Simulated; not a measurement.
Mg3Sb2:
```xyz
5
Lattice="4.5681 0.0000 0.0000 -2.2840 3.9561 0.0000 0.0000 0.0000 7.2433" Properties=species:S:1:pos:R:3 pbc="T T T"
Sb     0.0000     2.6374     1.6567
Sb     2.2840     1.3187     5.5866
Mg     0.0000     0.0000     0.0000
Mg     0.0000     2.6374     4.5897
Mg     2.2840     1.3187     2.6536
```

Relaxed with r²SCAN. Special points in fractions of this cell's reciprocal vectors: Γ (0.000, 0.000, 0.000); M (0.500, 0.000, 0.000); K (0.333, 0.333, 0.000); A (0.000, 0.000, 0.500); L (0.500, 0.000, 0.500); H (0.333, 0.333, 0.500).

Q: List the band energies nearest the valence-band maximum at these points for DFT-r²SCAN with spin–orbit coupling with PAW potentials.

A: In eV from the valence-band maximum; about four levels below and three above (degenerate sets whole), none deeper than 8.9 eV; points with the same levels are listed once.

```tsv
k	below	above
Γ	-0.32 -0.32 0.00 0.00	1.69 1.69 1.70 1.70
M	-2.31 -2.31 -1.06 -1.06	0.71 0.71 2.35 2.35
K	-2.70 -2.70 -2.60 -2.60	0.49 0.49 4.48 4.48
A	-0.76 -0.76 -0.67 -0.67	2.20 2.20 2.38 2.38
L	-1.68 -1.68 -1.62 -1.62	0.80 0.80 1.58 1.58
H	-1.21 -1.21 -1.10 -1.10	2.13 2.13 2.14 2.14
```

Space group P-3m1 (La2O3 or Ni2Al3 type). The r²SCAN relaxation kept the symmetry of its start.

Potentials: the later of the program's two PAW sets.
